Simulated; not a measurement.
## Stress against strain in Ti

```
CELL_PARAMETERS angstrom
-1.64100 1.64100 1.64100
1.64100 -1.64100 1.64100
1.64100 1.64100 -1.64100
ATOMIC_POSITIONS crystal
Ti 0.00000 0.00000 0.00000
```

The conventional cell has a = 3.282 Å, b = 3.282 Å, c = 3.282 Å, α = 90.00°, β = 90.00°, γ = 90.00°. Ti (atom 1) is surrounded by 8 Ti at 2.84 Å.

The geometry is COD entry 9012924, unchecked; take it as a test cell.

Theory: DFT, PBEsol, all-electron LAPW, scalar-relativistic.

Sampling and basis: a Γ-centred 14×14×14 k mesh, Fermi–Dirac smearing of 0.05 eV, basis error target 0.25 meV/atom, no spin polarisation.

The strain is applied along the Cartesian axes of the cell as listed (the other components stay zero). Fractional coordinates are held (clamped ions).

σ is the change of stress from the unstrained cell, whose pressure is -6.66 GPa (positive in compression); in σ tension is positive, so slopes are stress–strain coefficients at that pressure. In a metal the k mesh adds noise.

Only quantities that a quadratic follows smoothly over the whole series are listed; rougher ones are left out.

```
εxx = εyy  σzz (GPa)  σxx (GPa)
  -0.0300      -6.52      -5.89
  -0.0200      -4.19      -3.75
  -0.0100      -2.04      -1.78
   0.0000       0.00       0.00
   0.0200       3.71       3.11
   0.0300       5.35       4.46
```

Fit the series and read off the stiffness at zero strain.

Least-squares fits y = p0 + p1 x + p2 x² to the rows give σzz (GPa): p1 = 198, p2 = -650; σxx (GPa): p1 = 172, p2 = -800. So 2 C12 = 198 GPa and C11 + C12 = 172 GPa.

One run, at εxx = εyy = 0.0100, is withheld. Predict its row.

The fits give 1.92, 1.65; the run gave 1.93, 1.62.

Run times: 7 timed runs behind this needed 9.5 to 13 s of wall time each (median 12 s), on one thread of Arm Neoverse V1 or Arm Neoverse V2. Launch command: `dft run input.yaml --threads 1 --pin off --max-ram 3072MiB --backend cpu --events-out ev --progress --plain --runs-dir out`. The hosts were shared with other jobs. The program was a development build.
